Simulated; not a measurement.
Method: DFT PBE, scalar-relativistic, plane waves, PAW. Settings: cutoff 420 eV, Γ-centred meshes spaced at most about 0.3 Å⁻¹, and about 0.25 Å⁻¹ or finer for metals (2π included), Gaussian smearing. No spin polarisation.

All energies are static (0 K, no zero-point motion).

Compare these two cells of Be2SnCl, each relaxed at this level.

A.

```cif
data_structure
_symmetry_space_group_name_H-M 'P4/mmm'
_symmetry_Int_Tables_number 123
_cell_length_a 4.6264
_cell_length_b 4.6264
_cell_length_c 3.0287
_cell_angle_alpha 90.000
_cell_angle_beta 90.000
_cell_angle_gamma 90.000
_cell_volume 64.82
loop_
_atom_site_label
_atom_site_type_symbol
_atom_site_symmetry_multiplicity
_atom_site_Wyckoff_symbol
_atom_site_fract_x
_atom_site_fract_y
_atom_site_fract_z
_atom_site_occupancy
Be1 Be 2 f 0.50000 0.00000 0.00000 1
Sn1 Sn 1 b 0.00000 0.00000 0.50000 1
Cl1 Cl 1 c 0.50000 0.50000 0.00000 1
```

B.

```cif
data_structure
_symmetry_space_group_name_H-M 'Cmme'
_symmetry_Int_Tables_number 67
_cell_length_a 6.5990
_cell_length_b 12.3935
_cell_length_c 3.6456
_cell_angle_alpha 90.000
_cell_angle_beta 90.000
_cell_angle_gamma 90.000
_cell_volume 298.16
loop_
_atom_site_label
_atom_site_type_symbol
_atom_site_symmetry_multiplicity
_atom_site_Wyckoff_symbol
_atom_site_fract_x
_atom_site_fract_y
_atom_site_fract_z
_atom_site_occupancy
Be1 Be 8 m 0.50000 0.40769 0.51762 1
Sn1 Sn 4 a 0.25000 0.00000 0.00000 1
Cl1 Cl 4 g 0.00000 0.25000 0.61673 1
```

Question: Which form is favoured at zero pressure, and by what margin per atom?

Answer: B is lower, by 218 meV/atom. A has space group P4/mmm (No. 123), 16.2 Å³/atom and no gap on its mesh; B has space group Cmme (No. 67), 18.6 Å³/atom and no gap. Counting Be or Sn atoms around Cl (for each partner element, those within 1.25 times its shortest distance or 1.15 times the sum of covalent radii, where it is the nearest in units of that sum or under 1.3), A has Cl 4 and B has Cl 2. The lower one is the more open, so pressure narrows the difference. In A, Be has 2 Cl at 2.31 Å and 4 Sn at 2.76 Å; Sn has 8 Be at 2.76 Å and 2 Sn at 3.03 Å; around Cl lie 4 Be at 2.31 Å. In B, Be is surrounded by 1 Cl at 2.01 Å, 1 Be at 2.29 Å and 4 Sn at 2.67–2.76 Å; around Sn lie 8 Be at 2.67–2.76 Å; Cl is surrounded by 2 Be at 2.01 Å. Both come from invented guesses.

In P4/mmm an odd number of electrons in the primitive cell allows no gap without spin; a larger cell or a magnetic state could open one. Cells relaxed within their symmetry can be saddle points.
